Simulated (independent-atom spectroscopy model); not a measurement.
## Ion backscattering of NdP₂Ru₂

Material: NdP₂Ru₂, density 8.089 g/cm³ (from a DFT-relaxed cell). Calculated for a thin film: kinematic factor at the mean atomic weight, Rutherford cross section in the laboratory frame with L'Ecuyer screening, area = atoms × cross section. Energy loss, isotope splitting and nuclear resonances are left out, resolution is ideal, and atoms about as light as the ion give no peak.

Conditions: 3 MeV ⁷Li ions, scattering angle 165°.

| energy (keV) | assignment | relative intensity | kinematic factor | cross section (b/sr) |
| --- | --- | --- | --- | --- |
| 1212 | P | 10.7 | 0.4039 | 0.272 |
| 2282 | Ru | 100.0 | 0.7608 | 2.55 |
| 2477 | Nd | 93.0 | 0.8258 | 4.75 |

Question: How do the shares of the listed intensity compare with the atomic fractions?

Answer: Ru: 49.1 % of the intensity, 40.0 % of the atoms; Nd: 45.7 % of the intensity, 20.0 % of the atoms; P: 5.2 % of the intensity, 40.0 % of the atoms. The Rutherford cross section grows roughly as Z².
